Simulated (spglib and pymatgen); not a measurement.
Space group Pnma (No. 62); a = 5.757 Å, b = 7.963 Å, c = 5.490 Å, α = 90.00°, β = 90.00°, γ = 90.00°

```tsv
atom	site	symmetry	x	y	z
Gd	4c	.m.	0.4397	0.2500	0.4811
Sc	4b	-1	0.0000	0.0000	0.5000
O	8d	1	0.1961	0.0650	0.1936
O	4c	.m.	0.0517	0.2500	0.6237
```

List all atoms of the conventional cell.

20 atoms, in fractional coordinates:

| atom | x | y | z |
|---|---|---|---|
| Gd | 0.0603 | 0.7500 | 0.9811 |
| Gd | 0.4397 | 0.2500 | 0.4811 |
| Gd | 0.5603 | 0.7500 | 0.5189 |
| Gd | 0.9397 | 0.2500 | 0.0189 |
| Sc | 0.0000 | 0.0000 | 0.5000 |
| Sc | 0.0000 | 0.5000 | 0.5000 |
| Sc | 0.5000 | 0.0000 | 0.0000 |
| Sc | 0.5000 | 0.5000 | 0.0000 |
| O | 0.1961 | 0.0650 | 0.1936 |
| O | 0.1961 | 0.4350 | 0.1936 |
| O | 0.3039 | 0.5650 | 0.6936 |
| O | 0.3039 | 0.9350 | 0.6936 |
| O | 0.6961 | 0.0650 | 0.3064 |
| O | 0.6961 | 0.4350 | 0.3064 |
| O | 0.8039 | 0.5650 | 0.8064 |
| O | 0.8039 | 0.9350 | 0.8064 |
| O | 0.0517 | 0.2500 | 0.6237 |
| O | 0.4483 | 0.7500 | 0.1237 |
| O | 0.5517 | 0.2500 | 0.8763 |
| O | 0.9483 | 0.7500 | 0.3763 |

Coordinates from mp-5690 of the Materials Project (computed, not measured). By spglib and pymatgen, symprec 0.01 Å.
